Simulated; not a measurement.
The relaxed structure here is a generated cell of TiRu: the first start was made by placing the elements on the sites of a structure type, and the end was not matched to a known phase here, so it may be hypothetical. Known forms of TiRu include space group No. 221.

The end point of a relaxation of TiRu. Space group P6₃/mmc (No. 194). Method: PBEsol (plane waves to 420 eV, PAW, scalar-relativistic).

Space group P6₃/mmc (No. 194); a = 4.1885 Å, b = 4.1885 Å, c = 11.7445 Å, α = 90.00°, β = 90.00°, γ = 120.00°

```
atom  site  symmetry       x       y       z
----  ----  --------  ------  ------  ------
Ti      2b      -6m2  0.0000  0.0000  0.2500
Ti      4f       3m.  0.6667  0.3333  0.0820
Ru      2a      -3m.  0.0000  0.0000  0.0000
Ru      4f       3m.  0.3333  0.6667  0.1448
```

```json
{
 "volume_per_atom": "14.87 Å³",
 "band_gap": "no gap (metallic)",
 "Density of states at the Fermi level": "about 0.50 states/eV/atom (0.05 eV Fermi–Dirac broadening, 10×10×4 k-mesh)",
 "shortest_distances": "Ru–Ru 2.47 Å; Ru–Ti 2.53 Å; Ti–Ti 3.09 Å",
 "k-mesh": "10×10×4"
}
```

Band energies at high-symmetry points (eV from the Fermi level; labels of this space group; no spin-orbit coupling), from −5 eV up to 1.5 eV:

```
point                                                                                                                                                                                                                                                                               energies
-----  -------------------------------------------------------------------------------------------------------------------------------------------------------------------------------------------------------------------------------------------------------------------------------------
Γ                                                                   -4.66 -4.66 -4.26 -4.26 -4.18 -3.44 -3.44 -3.42 -3.26 -3.17 -3.17 -3.16 -3.16 -3.11 -2.85 -2.85 -2.68 -2.66 -2.66 -1.95 -1.95 -1.79 -1.79 -1.61 -1.61 -1.60 -1.60 -1.53 -1.19 -1.03 -0.73 -0.73 0.26 0.82 0.82 0.93 0.93
M                                  -4.77 -4.60 -4.41 -4.31 -4.25 -3.97 -3.88 -3.71 -3.68 -3.51 -3.46 -3.40 -3.27 -3.06 -3.02 -2.95 -2.71 -2.65 -2.51 -2.48 -2.44 -2.38 -2.36 -2.04 -2.02 -2.00 -1.90 -1.55 -1.31 -1.30 -1.26 -1.15 -0.90 -0.24 -0.19 0.12 0.25 0.38 0.82 0.85 1.04 1.23 1.43
K      -4.59 -4.43 -4.43 -4.28 -4.00 -3.84 -3.84 -3.74 -3.61 -3.61 -3.43 -3.43 -3.28 -3.28 -3.07 -2.98 -2.88 -2.88 -2.70 -2.15 -2.07 -2.07 -2.01 -2.01 -1.58 -1.58 -1.46 -1.46 -1.35 -1.12 -1.12 -0.87 -0.73 -0.46 -0.42 -0.42 -0.41 -0.41 0.86 0.90 0.90 1.19 1.19 1.33 1.35 1.35 1.48 1.48
A                                                            -4.50 -4.50 -4.50 -4.50 -4.37 -4.37 -3.80 -3.80 -3.30 -3.30 -3.30 -3.30 -2.85 -2.85 -2.85 -2.85 -2.57 -2.57 -2.57 -2.57 -2.56 -2.56 -1.68 -1.68 -1.68 -1.68 -1.63 -1.63 -1.05 -1.05 -1.05 -1.05 -0.22 -0.22 0.89 0.89 0.89 0.89
L                            -4.58 -4.58 -4.41 -4.41 -4.29 -4.29 -3.62 -3.62 -3.59 -3.59 -3.44 -3.44 -3.16 -3.16 -2.98 -2.98 -2.61 -2.61 -2.57 -2.57 -2.42 -2.42 -2.39 -2.39 -2.16 -2.16 -1.62 -1.62 -1.28 -1.28 -0.72 -0.72 -0.68 -0.68 -0.12 -0.12 0.59 0.59 0.73 0.73 0.82 0.82 1.31 1.31
H                -4.36 -4.36 -4.28 -4.28 -4.06 -4.06 -4.01 -4.01 -3.84 -3.84 -3.38 -3.38 -3.00 -3.00 -2.90 -2.90 -2.87 -2.87 -2.35 -2.35 -2.24 -2.24 -1.84 -1.84 -1.71 -1.71 -1.50 -1.50 -1.36 -1.36 -0.90 -0.90 -0.70 -0.70 -0.47 -0.47 -0.27 -0.27 0.88 0.88 1.08 1.08 1.17 1.17 1.45 1.45
```

No spin polarisation in the result.

The run could not lose the symmetry of its start, so the end can be a saddle point.
